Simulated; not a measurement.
Here is the system:

VN (rock salt)

```
VN
1.0
    0.00000     2.05846     2.05846
    2.05846     0.00000     2.05846
    2.05846     2.05846     0.00000
N V
1 1
Cartesian
  0.00000   0.00000   0.00000
  2.05846   2.05846   2.05846
```

Scan: atom 1 (N, nearest neighbour V at 2.058 Å; its periodic images, 2.9 Å or more away, move with it) is displaced along Cartesian z, direction (0.000, 0.000, 1.000) in Cartesian axes, by s. The other atoms stay.

Level of theory: PBE (plane waves to 420 eV, PAW, scalar-relativistic). k mesh 16×16×16 (Γ-centred), Fermi-Dirac smearing 0.05 eV. E stands for the smeared free energy. Left out: 4 of 11 points, with atoms too close for the PAW data. With partly filled bands, energies and forces of such displacements shift with the k mesh and the smearing. The PAW data are the program's earlier set. VN is run without spin polarisation. VN was relaxed with its symmetry unable to fall. ΔE is measured from the undisplaced structure.

The scan covers s from -0.372 to 0.372 Å in 7 points.

Is the energy the same for equal positive and negative displacements?

Even: the same for both signs. With its periodic images moving along, the atom's site symmetry in this cell is m-3m.

What force acts on the atom along the line at s = -0.372 Å?

4.96 eV/Å.

What is the energy change at s = 0.372 Å?

633 meV/cell.

(A displaced cell: forces are minus the slopes of the energy, force constants its curvatures, and phonons follow from these.)
